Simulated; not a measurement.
AlN:
```
AlN
1.0
    0.00000     2.03530     2.03530
    2.03530     0.00000     2.03530
    2.03530     2.03530     0.00000
Al N
1 1
Cartesian
  0.00000   0.00000   0.00000
  2.03530   2.03530   2.03530
```

Relaxed with PBE. Special points in fractions of this cell's reciprocal vectors: Γ (0.000, 0.000, 0.000); X (0.500, 0.000, 0.500); U (0.625, 0.250, 0.625); K (0.375, 0.375, 0.750); L (0.500, 0.500, 0.500); W (0.500, 0.250, 0.750).

**Question.** List the band energies nearest the valence-band maximum at these points for PBE in a plane-wave PAW code.

**Answer.** In eV from the valence-band maximum; about four levels below and three above (degenerate sets whole), none deeper than 8.9 eV; … stands for higher levels left out; points with the same levels are listed once.

```json
[
 {"k": "Γ", "below": "0.00 0.00 0.00", "above": "5.38 …"},
 {"k": "X", "below": "-7.24 -2.74 -2.74", "above": "4.44 5.32 13.81"},
 {"k": "U", "below": "-6.39 -5.36 -2.25", "above": "5.74 9.13 12.60"},
 {"k": "L", "below": "-8.17 -1.05 -1.05", "above": "6.02 10.86 10.86"},
 {"k": "W", "below": "-5.58 -5.58 -3.85", "above": "7.90 10.59 10.59"}
]
```

Space group Fm-3m (rock salt). This is a known high-pressure phase of the composition, computed here at zero pressure and temperature. The cell was relaxed with PBE under the symmetry of its start; its stability against distortions is not shown here. The volume moved by -32 % from the start of the relaxation.

Potentials: the later of the program's two PAW sets.
